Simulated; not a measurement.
MgBr2 (CdI2 type), relaxed with r²SCAN+D4 (plane waves, PAW): a = b = 3.836 Å, c = 6.342 Å, α = β = 90.00°, γ = 120.00°.

```
Item            Result
--------------  ------
gap (eV)          5.22
ΔH_f (eV/atom)   -1.72
```

Question: The same phase is relaxed and computed with r²SCAN in the same code. What are the cell and these values now?

Answer: a = 3.852 Å, b = 3.852 Å, c = 6.528 Å, α = 90.00°, β = 90.00°, γ = 120.00°.

gap (eV): 5.27
ΔH_f (eV/atom): -1.72

Standing as an ambient phase not checked: MgBr2, CdI2 type. Weakly bound layers, chains or molecules computed without a dispersion correction, so cells and soft constants are ill determined: MgBr2, CdI2 type with r²SCAN. All cells were relaxed under the symmetry of their starts (and spin orders); stability against distortions was not tested throughout. Scalar-relativistic: spin–orbit coupling is off unless named, which matters more the heavier the elements.

Potentials: the later of the program's two PAW sets.

The program is a plane-wave DFT code.

Formation energies count from the lowest solids of the elements computed at the same level, not from gases.
